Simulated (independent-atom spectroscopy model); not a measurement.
# X-ray reflectivity of ZnSe / Al₂O₃

Simulated: specular X-ray reflectivity by Parratt recursion with Névot-Croce roughness and Henke factors; no beam divergence or background; θ is the grazing angle of incidence, not 2θ. Photon energy 17479.3 eV; layers from the top.

```
layer  density (g/cm³)  thickness (nm)  roughness of its top (nm)
 ZnSe             4.68            25.5                       0.83
Al₂O₃             3.95       substrate                       0.31
```

(θ (°), log₁₀ R): (0.070, -0.03), (0.090, -0.05), (0.110, -0.07), (0.130, -0.16), (0.150, -0.77), (0.170, -1.28), (0.190, -1.49), (0.210, -1.90), (0.230, -2.07), (0.250, -2.18), (0.270, -2.48), (0.290, -2.69), (0.310, -2.72), (0.330, -2.89), (0.350, -3.19), (0.370, -3.26), (0.390, -3.28), (0.410, -3.51), (0.430, -3.78), (0.450, -3.76), (0.470, -3.80), (0.490, -4.09), (0.510, -4.32), (0.530, -4.23), (0.550, -4.30), (0.570, -4.65), (0.590, -4.85), (0.610, -4.69), (0.630, -4.79), (0.650, -5.24), (0.670, -5.37), (0.690, -5.14), (0.710, -5.28), (0.730, -5.86), (0.750, -5.89), (0.770, -5.58), (0.790, -5.76), (0.810, -6.57), (0.830, -6.38), (0.850, -6.01), (0.870, -6.23), (0.890, -7.43), (0.910, -6.80), (0.930, -6.41), (0.950, -6.67), (0.970, -8.08), (0.990, -7.12), (1.010, -6.78), (1.030, -7.05), (1.050, -7.93), (1.070, -7.36), (1.090, -7.12), (1.110, -7.37), (1.130, -7.85), (1.150, -7.57), (1.170, -7.42), (1.190, -7.62), (1.210, -7.89), (1.230, -7.76), (1.250, -7.69)

The reflectivity stays below one half from 0.15° on. Away from its ends the grid shows 11 minima deeper than 0.02 in log₁₀ R, and log₁₀ R is -7.7 at 1.25°. Above the critical angle this step would barely resolve the fastest fringes.
